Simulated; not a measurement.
Formation energies at 0 K from plane-wave PAW PBEsol, against the elements in the same set-up, with no fitted corrections:

```
phase                              ΔH_f (eV/atom)
---------------------------------  --------------
SnPd3, Cu3Au type                          -0.540
SnPd, Pnma (Sn on 4c, Pd on 4c)            -0.563
Sn3Pd, Cu3Au type                          -0.045
Sn4Pd, Ccce (Sn on 16i, Pd on 4b)          -0.274
```

**Question.** Is Sn4Pd, Ccce (Sn on 16i, Pd on 4b) stable against these phases and the elements?

**Answer.** The lowest competing mixture is 0.60 Sn + 0.40 SnPd (fractions of atoms) at -0.225 eV/atom, so it lies 49 meV/atom below it and is stable within this set. The full set behind this holds at least three quarters of the ordered compounds of these elements in the selection from the Crystallography Open Database that was checked; others could change the result.

Standing as an ambient phase not checked: Sn4Pd, Ccce (Sn on 16i, Pd on 4b); SnPd3, Cu3Au type; SnPd, Pnma (Sn on 4c, Pd on 4c); Sn3Pd, Cu3Au type. Unstable at this level: Sn3Pd, Cu3Au type. All cells were relaxed under the symmetry of their starts (and spin orders); stability against distortions was not tested throughout. Rows with no word on spin ran without spin polarisation. Spin–orbit coupling is left out wherever it is not named.

Potentials: the later of the program's two PAW sets.

Formation energies count from the lowest solids of the elements computed at the same level, not from gases.
